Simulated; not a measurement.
An input:

Input:
```yaml
crystal:
  lattice:
    - [3.4030832595, 0.0, 0.0]
    - [-1.7015416298, 2.9471565539, 0.0]
    - [0.0, 0.0, 6.100048246]
  atoms:
    - { symbol: Ta, position: [0.0, 0.0, 0.0] }
    - { symbol: Se, position: [0.6666666667, 0.3333333333, 0.7290845722] }
    - { symbol: Se, position: [0.3333333333, 0.6666666667, 0.2709154278] }
kpoints:
  mp_grid: { grid: [14, 14, 7] }
  band_path:
    path:
      - [[0.0, 0.0, 0.0], [0.5, 0.0, 0.0], [0.3333333333, 0.3333333333, 0.0], [0.0, 0.0, 0.0], [0.0, 0.0, 0.5], [0.5, 0.0, 0.5], [0.3333333333, 0.3333333333, 0.5], [0.0, 0.0, 0.5]]  # Γ-M-K-Γ-A-L-H-A
      - [[0.5, 0.0, 0.5], [0.5, 0.0, 0.0]]  # L-M
      - [[0.3333333333, 0.3333333333, 0.5], [0.3333333333, 0.3333333333, 0.0]]  # H-K
    npoints: 12
basis: { xc_grid: 2 }
hamiltonian:
  xc: lda
  pseudopotentials: { kind: paw }
scf:
  n_extra_bands: 8
  convergence: { dr2_threshold: 0.0000000001 }
  occupations: { method: gaussian, width: 0.05 }
checkpoint: { write: metal.run }
output:
  forces: true
  stress: true
  eigenvalues: true
  cutoff_correction: 700 eV
  dos:
    e_range: [-15.0, 12.0]
    de: 0.05
    nscf_kmesh: { grid: [21, 21, 10] }
    projected: { site_lists: { cell: [Se, Ta] } }
```

**Question.** How many symmetry operations and irreducible k-points will the run report?

**Answer.** 12 operations, 144 of 1372 k-points.

**Question.** With a cutoff of 420 eV, how many plane waves at Γ?

**Answer.** 1173.

It took about 60 core-seconds (a rough figure) on shared server cores.

Space group P-3m1 (CdI2 type). The first step of the workflow began from a Materials Project structure, measured or hypothetical; the Crystallography Open Database copy checked does not list it. COD files the formula under space group No. 2, 42, 166, 186, 194, so this cell is another polymorph or a model. Its standing as an ambient phase is unchecked. Symmetry was held in the LDA relaxation; of distortions, only those at the zone centre were tested. No spin polarisation was allowed. A crystal of weakly bound layers computed without a dispersion correction: the cell and the soft elastic constants depend strongly on that. With an odd number of electrons in the cell and no spin polarisation, the count alone makes it a metal. Scalar-relativistic: spin–orbit coupling is off unless named, which matters more the heavier the elements.

Potentials: the later of the program's two PAW sets.

The program is a plane-wave DFT code.
